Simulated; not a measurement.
Consider the following.

In2Te3:
```
In2Te3
1.0
    0.00000     9.20959     9.20959
    9.20959     0.00000     9.20959
    9.20959     9.20959     0.00000
In Te
18 27
Cartesian
 13.74994   7.75375   7.75375
 10.66542  10.66542  13.74994
  4.66923   7.75375  10.66542
  7.75375  10.66542   4.66923
 13.74994  10.66542  10.66542
 10.66542   7.75375   4.66923
  4.66923  10.66542   7.75375
  7.75375   7.75375  13.74994
 10.66542   4.66923   7.75375
 10.66542  13.74994  10.66542
  7.75375  13.74994   7.75375
  7.75375   4.66923  10.66542
  4.60479   4.60479   7.72024
  1.48934   4.60479   4.60479
  4.60479   4.60479   1.48934
  7.72024   4.60479   4.60479
  4.60479   1.48934   4.60479
  4.60479   7.72024   4.60479
  6.48678   9.20959   9.20959
  9.20959   9.20959   6.48678
 11.93239   9.20959   9.20959
  9.20959   9.20959  11.93239
  9.20959  11.93239   9.20959
  9.20959   6.48678   9.20959
  6.39697   2.81261   9.01104
  0.19854   6.39697   6.39697
  2.81261   2.81261   0.19854
  9.01104   6.39697   2.81261
  6.39697   6.39697   0.19854
  0.19854   2.81261   2.81261
  2.81261   6.39697   9.01104
  9.01104   2.81261   6.39697
  2.81261   0.19854   2.81261
  2.81261   9.01104   6.39697
  6.39697   9.01104   2.81261
  6.39697   0.19854   6.39697
 12.45874  12.45874  12.45874
 15.17002  15.17002  12.45874
 15.17002  12.45874  15.17002
 12.45874  15.17002  15.17002
 12.05121   6.36796  12.05121
  6.36796  12.05121  12.05121
  6.36796   6.36796   6.36796
 12.05121  12.05121   6.36796
  0.00000   0.00000   0.00000
```

This is the PBEsol-relaxed structure.

Question: All from PBEsol in a plane-wave PAW code, unless another level is named. Give the electronic character.

Answer: no gap, with almost no states at the Fermi level (zero-gap or semimetallic).

Question: Give the formation energy from the elements (no fitted shifts).

Answer: -0.22 eV/atom.

Question: And the gap with spin–orbit coupling?

Answer: none (metallic).

Space group F-43m. The first step of the workflow began from a Materials Project structure, measured or hypothetical; the Crystallography Open Database files this formula in space group No. 216, but the cells were not matched. Whether it is the stable phase at ambient conditions was not checked. Symmetry was held in the PBEsol relaxation; whether a distortion lowers the energy is not shown. A small band overlap can be real or an error of a semilocal functional. The references are the lowest solids computed at this level, not always the standard phases. Scalar-relativistic: spin–orbit coupling is off unless named, which matters more the heavier the elements.

Potentials: the earlier of the program's two PAW sets. The files were generated under PBE; for other functionals the program regenerates the frozen cores, and for LDA and PBEsol the local potential too.
